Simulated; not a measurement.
Fe:
```
CELL_PARAMETERS angstrom
     -1.39274     1.39274     1.39274
      1.39274    -1.39274     1.39274
      1.39274     1.39274    -1.39274
ATOMIC_POSITIONS crystal
  Fe 0.00000 0.00000 0.00000
```
The run is spin-polarised; directions of the spins, atom by atom: ↑.

Relaxed with PBEsol. Special points in fractions of this cell's reciprocal vectors: Γ (0.000, 0.000, 0.000); H (0.500, -0.500, 0.500); N (0.000, 0.000, 0.500); P (0.250, 0.250, 0.250).

### Question
List the band energies nearest the Fermi level at these points for the unnamed program at the PBEsol level (PAW).

### Answer
In eV from the Fermi level; about four levels below and three above (degenerate sets whole), none deeper than 8.9 eV; … stands for higher levels left out; points with the same levels are listed once.

```json
[
 {"k": "Γ ↑", "below": "-2.42 -2.42 -2.42 -1.05 -1.05", "above": "…"},
 {"k": "H ↑", "below": "-5.20 -5.20", "above": "0.23 0.23 0.23"},
 {"k": "N ↑", "below": "-5.28 -3.62 -0.99 -0.84", "above": "0.32 0.53 …"},
 {"k": "P ↑", "below": "-3.46 -3.46 -3.46 -0.80 -0.80", "above": "…"},
 {"k": "Γ ↓", "below": "-8.67 -0.61 -0.61 -0.61", "above": "…"},
 {"k": "H ↓", "below": "-3.49 -3.49", "above": "2.31 2.31 2.31"},
 {"k": "N ↓", "below": "-4.05 -2.00", "above": "0.55 1.40 1.81"},
 {"k": "P ↓", "below": "-2.13 -2.13 -2.13", "above": "1.86 1.86 …"}
]
```

Space group Im-3m (bcc (W type)). Symmetry was held in the PBEsol relaxation. Magnetic state: ferromagnetic, chosen from 3 collinear starts compared on coarse meshes (ties went to the first, and starts can fall back to one state), not a proven ground state. Textbook magnetic order: ferromagnetic.

Potentials: the earlier of the program's two PAW sets. The files were generated under PBE; for other functionals the program regenerates the frozen cores, and for LDA and PBEsol the local potential too.
